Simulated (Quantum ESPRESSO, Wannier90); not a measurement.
## WS2 monolayer, plane waves to Wannier functions

Materials Project entry mp-224; symmetrised, unrelaxed at this level. Computed values, not measurements, from PBEsol: Quantum ESPRESSO (norm-conserving PseudoDojo potentials, cutoff 60 Ry, no spin polarisation, no spin-orbit coupling) on a Γ-centred 12×12×1 mesh, then Wannier90. Density: 12×12×1 mesh, cold smearing 0.01 Ry. The layer is cut from the bulk entry, unrelaxed, and repeats every 17.1 Å along c. Spin-orbit coupling is left out although heavy elements are present.

```
begin unit_cell_cart
ang
    3.1842198219    0.0000000000    0.0000000000
   -1.5921099110    2.7576152570    0.0000000000
    0.0000000000    0.0000000000   17.1199785120
end unit_cell_cart
mp_grid = 12 12 1
```

Question: Which shells of neighbouring k-points and which b-vectors and weights does Wannier90 pick for this cell and mesh?

Answer: 
```
 *---------------------------------- K-MESH ----------------------------------*
 +----------------------------------------------------------------------------+
 |                    Distance to Nearest-Neighbour Shells                    |
 |                    ------------------------------------                    |
 |          Shell             Distance (Ang^-1)          Multiplicity         |
 |          -----             -----------------          ------------         |
 |             1                   0.189874                      6            |
 |             2                   0.328871                      6            |
 |             3                   0.367009                      2            |
 |             4                   0.379748                      6            |
 |             5                   0.413216                     12            |
 |             6                   0.492800                     12            |
 |             7                   0.502359                     12            |
 |             8                   0.528113                     12            |
       ... (lines left out)
 +----------------------------------------------------------------------------+
 | The b-vectors are chosen automatically                                     |
 | SVD found small singular value, Rejecting this shell and trying the next   |
 | The following shells are used:                       1,  3                 |
 +----------------------------------------------------------------------------+
 |                        Shell   # Nearest-Neighbours                        |
 |                        -----   --------------------                        |
 |                          1               6                                 |
 |                          2               2                                 |
 +----------------------------------------------------------------------------+
 | Completeness relation is fully satisfied [Eq. (B1), PRB 56, 12847 (1997)]  |
 +----------------------------------------------------------------------------+
 |                  b_k Vectors (Ang^-1) and Weights (Ang^2)                  |
 |                  ----------------------------------------                  |
 |            No.         b_k(x)      b_k(y)      b_k(z)        w_b           |
 |            ---        --------------------------------     --------        |
 |             1         0.000000    0.189874    0.000000     9.245893        |
 |             2         0.164435    0.094937    0.000000     9.245893        |
 |             3         0.000000   -0.189874    0.000000     9.245893        |
 |             4         0.164435   -0.094937    0.000000     9.245893        |
 |             5        -0.164435   -0.094937    0.000000     9.245893        |
 |             6        -0.164435    0.094937    0.000000     9.245893        |
 |             7         0.000000    0.000000    0.367009     3.712075        |
 |             8         0.000000    0.000000   -0.367009     3.712075        |
```
